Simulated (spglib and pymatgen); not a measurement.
```yaml
crystal:
  lattice:
    - [0.00000, 4.70791, 2.86179]
    - [4.59717, 0.00000, 2.86179]
    - [4.59717, 4.70791, 0.00000]
  atoms:
    - { symbol: Pd, position: [0.73970, 0.73970, 0.26030] }
    - { symbol: Pd, position: [0.98970, 0.98970, 0.51030] }
    - { symbol: F, position: [0.56345, 0.97117, 0.75137] }
    - { symbol: F, position: [0.97117, 0.56345, 0.71401] }
    - { symbol: F, position: [0.53599, 0.49863, 0.27883] }
    - { symbol: F, position: [0.49863, 0.53599, 0.68655] }
    - { symbol: F, position: [0.98355, 0.01913, 0.20419] }
    - { symbol: F, position: [0.01913, 0.98355, 0.79313] }
    - { symbol: F, position: [0.45687, 0.04581, 0.23087] }
    - { symbol: F, position: [0.04581, 0.45687, 0.26645] }
```

Q: Compute the reciprocal basis b1, b2, b3 (a_i·b_j = 2π δ_ij).

A: rows in 1/Å:
```
-0.6834   0.6673   1.0978
 0.6834  -0.6673   1.0978
 0.6834   0.6673  -1.0978
```

Zone volume 2.002 Å⁻³.

Q: How many irreducible k-points remain of a Γ-centred 10×10×10 mesh, with time reversal?

A: 171 of 1000.

The structure is the DFT-relaxed one (GGA, GGA+U or r2SCAN) of Materials Project entry mp-13868. By spglib and pymatgen, symprec 0.01 Å.
